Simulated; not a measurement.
Input file for the program:

Input:
```yaml
crystal:
  lattice:
    - [0.0, 3.200992, 3.200992]
    - [3.200992, 0.0, 3.200992]
    - [3.200992, 3.200992, 0.0]
  atoms:
    - { symbol: Te, position: [0.75, 0.75, 0.75] }
    - { symbol: Mg, position: [0.0, 0.0, 0.0] }
kpoints:
  mp_grid: { grid: [7, 7, 7] }
basis: { xc_grid: 2 }
hamiltonian:
  xc: pbesol
  pseudopotentials: { kind: paw }
scf:
  occupations: { method: gaussian, width: 0.05 }
relax:
  f_tol: 0.02
  max_steps: 150
  cell: {}
output: { eigenvalues: true }
```

Output (shortened):

```
Pseudopotential: Te, paw, valence charge 16
Pseudopotential: Mg, paw, valence charge 10
Functional definition: PBEsol
Crystal: 2 atoms, lattice volume = 65.597 Å³
Basis set: ecut = 420 eV, 1243 PW (Γ), exchange–correlation on 64×64×64 points (8 copies of the dense FFT grid, shifted against one another)
Bands: 17, of which v1, the nominal top of the filled ones, is band 13 counted from 1 (12 counted from 0)
Symmetry: 24 space group operations
Space group: F-43m (ITA 216), of the structure as read, at distance tolerance 4.0e-5 Å
k-points: 20 of 343 (time reversal used)
SCF iter   1: F=—  HF=-8815.213579 eV  |F-HF|=—  |Δ(HF+E_count)|=         —  Δρ=2.07e-3  dr2=3.56e-3  ethr=1.77e-3  ⟨swp⟩=6.0  Hψ=1867  notcnv=0
preconditioner: auto → none
SCF iter   2: F=—  HF=-8815.211097 eV  |F-HF|=—  |Δ(HF+E_count)|=   2.48e-3  Δρ=9.38e-4  dr2=4.04e-4  ethr=1.37e-5  ⟨swp⟩=2.0  Hψ=676  notcnv=0
SCF iter   3: F=—  HF=-8815.211121 eV  |F-HF|=—  |Δ(HF+E_count)|=   2.46e-5  Δρ=2.22e-4  dr2=2.14e-5  ethr=1.56e-6  ⟨swp⟩=2.0  Hψ=600  notcnv=0
SCF iter   4: F=—  HF=-8815.211119 eV  |F-HF|=—  |Δ(HF+E_count)|=   1.85e-6  Δρ=6.94e-5  dr2=2.14e-6  ethr=8.24e-8  ⟨swp⟩=2.1  Hψ=552  notcnv=0
iter 5 did not close the SCF: its close was put off for the readings that it lacked (scf_convergence_deferred on its scf_iter line)
SCF iter   5: F=-8815.211121 eV  HF=-8815.211121 eV  |F-HF|=4.27e-9  |Δ(HF+E_count)|=   1.30e-6  Δρ=3.68e-6  dr2=5.18e-9  ethr=8.23e-9  ⟨swp⟩=2.0  Hψ=420  notcnv=0
SCF iter   6: F=-8815.211121 eV  HF=-8815.211121 eV  |F-HF|=1.11e-10  |Δ(HF+E_count)|=   4.49e-9  Δρ=6.70e-7  dr2=2.76e-10  ethr=1.99e-11  ⟨swp⟩=3.0  Hψ=1335  notcnv=0
SCF 1 converged in 6 iterations: F = -8815.211121 eV  dr2 = 2.76e-10
relax step   1: F+E_penalty+E_count = -8815.21112059 eV  Δ(F+E_penalty+E_count) = +0.000e0 eV  max|allowed force component| = 8.204e-17 eV/Å  Δτ_max = 0.0000 Å  P = +0.646 GPa  Ω = 65.597 Å³  (6 SCF iters, dr2 threshold 1.00e-7 eV, accepted)
Crystal: 2 atoms, lattice volume = 67.095 Å³
Basis set: ecut = 420 eV, 1363 PW (Γ), exchange–correlation on 64×64×64 points (8 copies of the dense FFT grid, shifted against one another)
iter 1 solved again at ethr=1.65e-6 eV; its pass at ethr=3.10e-3 eV (dr2=4.29e-4 eV) is discarded
SCF iter   1: F=—  HF=-8815.213186 eV  |F-HF|=—  |Δ(HF+E_count)|=         —  Δρ=5.76e-4  dr2=4.40e-4  ethr=1.65e-6  ⟨swp⟩=2.0  Hψ=2405  notcnv=0
preconditioner: auto → none
SCF iter   2: F=—  HF=-8815.213044 eV  |F-HF|=—  |Δ(HF+E_count)|=   1.41e-4  Δρ=2.31e-4  dr2=5.91e-5  ethr=1.65e-6  ⟨swp⟩=2.4  Hψ=484  notcnv=0
SCF iter   3: F=—  HF=-8815.213040 eV  |F-HF|=—  |Δ(HF+E_count)|=   3.93e-6  Δρ=6.69e-5  dr2=2.46e-6  ethr=2.27e-7  ⟨swp⟩=2.0  Hψ=444  notcnv=0
SCF iter   4: F=—  HF=-8815.213041 eV  |F-HF|=—  |Δ(HF+E_count)|=   6.74e-7  Δρ=1.69e-5  dr2=2.11e-7  ethr=7.69e-10  ⟨swp⟩=7.6  Hψ=1794  notcnv=0
SCF iter   5: F=-8815.213041 eV  HF=-8815.213041 eV  |F-HF|=3.44e-9  |Δ(HF+E_count)|=   9.02e-8  Δρ=2.55e-6  dr2=3.90e-9  ethr=7.69e-10  ⟨swp⟩=5.3  Hψ=1400  notcnv=0
SCF 2 converged in 5 iterations: F = -8815.213041 eV  dr2 = 3.90e-9
relax step   2: F+E_penalty+E_count = -8815.21304124 eV  Δ(F+E_penalty+E_count) = -1.921e-3 eV  max|allowed force component| = 2.927e-17 eV/Å  Δτ_max = 0.0000 Å  P = -0.192 GPa  Ω = 67.095 Å³  energy of the carried Pulay correction = -1.286e-4 eV  (5 SCF …
Crystal: 2 atoms, lattice volume = 66.746 Å³
Basis set: ecut = 420 eV, 1291 PW (Γ), exchange–correlation on 64×64×64 points (8 copies of the dense FFT grid, shifted against one another)
iter 1 solved again at ethr=8.34e-8 eV; its pass at ethr=3.10e-3 eV (dr2=2.17e-5 eV) is discarded
SCF iter   1: F=—  HF=-8815.213297 eV  |F-HF|=—  |Δ(HF+E_count)|=         —  Δρ=1.32e-4  dr2=2.28e-5  ethr=8.34e-8  ⟨swp⟩=3.1  Hψ=2261  notcnv=0
preconditioner: auto → none
SCF iter   2: F=—  HF=-8815.213286 eV  |F-HF|=—  |Δ(HF+E_count)|=   1.08e-5  Δρ=5.24e-5  dr2=2.96e-6  ethr=8.34e-8  ⟨swp⟩=2.8  Hψ=591  notcnv=0
SCF iter   3: F=—  HF=-8815.213286 eV  |F-HF|=—  |Δ(HF+E_count)|=   2.66e-7  Δρ=1.53e-5  dr2=1.54e-7  ethr=1.14e-8  ⟨swp⟩=2.0  Hψ=420  notcnv=0
SCF iter   4: F=-8815.213286 eV  HF=-8815.213286 eV  |F-HF|=2.99e-9  |Δ(HF+E_count)|=   1.14e-8  Δρ=3.81e-6  dr2=1.12e-8  ethr=3.53e-10  ⟨swp⟩=6.0  Hψ=1594  notcnv=0
SCF 3 converged in 4 iterations: F = -8815.213286 eV  dr2 = 1.12e-8
relax step   3: F+E_penalty+E_count = -8815.21328584 eV  Δ(F+E_penalty+E_count) = -2.446e-4 eV  max|allowed force component| = 3.759e-17 eV/Å  Δτ_max = 0.0000 Å  P = -0.005 GPa  Ω = 66.746 Å³  energy of the carried Pulay correction = -9.894e-5 eV  (4 SCF …
Crystal: 2 atoms, lattice volume = 66.746 Å³
iter 1 solved again at ethr=2.45e-7 eV; its pass at ethr=3.10e-3 eV (dr2=6.37e-5 eV) is discarded
SCF iter   1: F=—  HF=-8815.213108 eV  |F-HF|=—  |Δ(HF+E_count)|=         —  Δρ=1.68e-4  dr2=4.90e-7  ethr=2.45e-7  ⟨swp⟩=3.5  Hψ=2797  notcnv=0
preconditioner: auto → none
SCF iter   2: F=—  HF=-8815.213317 eV  |F-HF|=—  |Δ(HF+E_count)|=   2.09e-4  Δρ=8.41e-5  dr2=1.08e-7  ethr=1.89e-9  ⟨swp⟩=2.5  Hψ=500  notcnv=0
SCF iter   3: F=—  HF=-8815.213381 eV  |F-HF|=—  |Δ(HF+E_count)|=   6.44e-5  Δρ=1.54e-5  dr2=1.49e-8  ethr=4.14e-10  ⟨swp⟩=2.6  Hψ=518  notcnv=0
SCF iter   4: F=—  HF=-8815.213383 eV  |F-HF|=—  |Δ(HF+E_count)|=   2.04e-6  Δρ=2.99e-6  dr2=2.07e-10  ethr=5.74e-11  ⟨swp⟩=2.4  Hψ=523  notcnv=0
SCF iter   5: F=-8815.213384 eV  HF=-8815.213384 eV  |F-HF|=1.82e-11  |Δ(HF+E_count)|=   8.23e-8  Δρ=9.06e-8  dr2=6.65e-12  ethr=1.00e-12  ⟨swp⟩=7.1  Hψ=1672  notcnv=0
SCF 4 converged in 5 iterations: F = -8815.213384 eV  dr2 = 6.65e-12
relax step   4: F+E_penalty+E_count = -8815.21338357 eV  Δ(F+E_penalty+E_count) = -9.773e-5 eV  max|allowed force component| = 3.072e-17 eV/Å  Δτ_max = 0.0000 Å  P = -0.005 GPa  Ω = 66.746 Å³  stress off target by 5.41e-3 GPa  SCF on the basis re-selected at …
basis re-selected at this cell: Δ(F+E_penalty+E_count) = -9.773e-5 eV, ΔP =  0.000 GPa vs the last step
the relaxation is at rest under the 24 symmetry operations that the run kept from its start: a minimum is not shown …
SCF converged after 5 iterations
Stability not checked: this state was not tested for a lower state beside it, because too few of the mixer's solves of this state at the end of the SCF gave a …
Free energy (F): -8815.213384 eV
Harris-Foulkes:  -8815.213384 eV  (|F-HF|=1.82e-11)
Internal energy: -8815.213384 eV  (E = F + TS)
E sigma→0 (E₀):  -8815.213384 eV
Fermi energy:    5.485728 eV
--- Per-component energies (eV) ---
  E_band       = -665.930704
  E_kinetic    = 256.844357
  E_local      = -3299.567344  (includes V_loc(G=0)·N_el)
  E_nonlocal   = -211.015056
  E_hartree    = 1568.968963
  E_xc         = -151.999930
  E_vxc        = -141.357218  (∫ρ·V_xc dr)
  E_paw        = -4866.917648  (= ΣΔE_a)
  E_vpaw       = -408.773226  (= ΣTr[D̂ρ^β])
  E_aug_tail   = -0.000197  (compensation charges beyond the density's cutoff)
  E_ewald      = -2111.960206
  E_core_change = 0.433677  (= ΣΔE_core)
  E_smearing   =  0.000000  (= −TS)
  E_closure    = 0.000000  (closes the sum)
  Σ components = -8815.213384   (vs F -8815.213384, Δ=0.00e0)
  [band-id]    e_kinetic+e_local+e_nonlocal+2·e_hartree+e_vxc+e_vpaw+e_augmentation_tail = -665.930758   (vs E_band -665.930704, Δ=-5.44e-5)
--- Forces (eV/Å), atoms counted from 1 ---
  atom   1  Te     0.00000000     0.00000000     0.00000000
  atom   2  Mg     0.00000000     0.00000000     0.00000000
  max |Σ_I F_I| component: 6.81e-17 eV/Å
--- Stress (GPa, compression-positive) ---
       -0.005410       0.000000       0.000000
        0.000000      -0.005410       0.000000
        0.000000       0.000000      -0.005410
  P = ⅓ Tr σ = -0.0054 GPa (-0.054 kbar)
--- Band table (eV; the first three rows and the last of 20) ---
  k-point 0: bands = ["-70.3801", "-37.3219", "-37.3219", "-37.3219", "-30.7294", "-30.7294", "-30.7294", "-30.7208", "-30.7208", "-5.9488", "4.3117", "4.3117", "4.3117", "6.6586", "9.7651", "9.7651", "9.7651"]
  k-point 1: bands = ["-70.3801", "-37.3219", "-37.3219", "-37.3219", "-30.7294", "-30.7293", "-30.7293", "-30.7208", "-30.7208", "-5.8501", "3.3350", "4.2200", "4.2200", "7.4385", "9.7196", "9.9750", "9.9750"]
  k-point 2: bands = ["-70.3801", "-37.3219", "-37.3219", "-37.3219", "-30.7295", "-30.7292", "-30.7292", "-30.7208", "-30.7208", "-5.6061", "1.9877", "4.0362", "4.0362", "7.6949", "10.0586", "10.0586", "10.7030"]
  k-point 19: bands = ["-70.3801", "-37.3220", "-37.3219", "-37.3219", "-30.7297", "-30.7292", "-30.7287", "-30.7208", "-30.7206", "-5.1519", "1.5689", "2.3062", "3.0870", "8.4293", "9.8476", "10.8006", "11.1660"]
--- Relaxed structure (3 steps of the walk, 3 accepted, 1 SCFs on fresh bases) ---
  F+E_penalty+E_count = -8815.21338357 eV   max|allowed force component| = 3.072e-17 eV/Å   (the final SCF, on the basis selected at the relaxed cell)
  cell:  # Å, volume = 66.7463 Å³
    - [0.0, 3.219578685523933, 3.219578685523933]
    - [3.219578685523933, 0.0, 3.219578685523933]
    - [3.219578685523933, 3.219578685523933, 0.0]
  atoms:
    - { symbol: Te, position: [0.75, 0.75, 0.75] }
    - { symbol: Mg, position: [0.0, 0.0, 0.0] }
```

Cost: roughly 10 core-seconds on shared cores.

The PBEsol relaxation kept the symmetry of its start. Spin–orbit coupling is left out wherever it is not named.

Potentials: the later of the program's two PAW sets.

The program is a plane-wave DFT code.
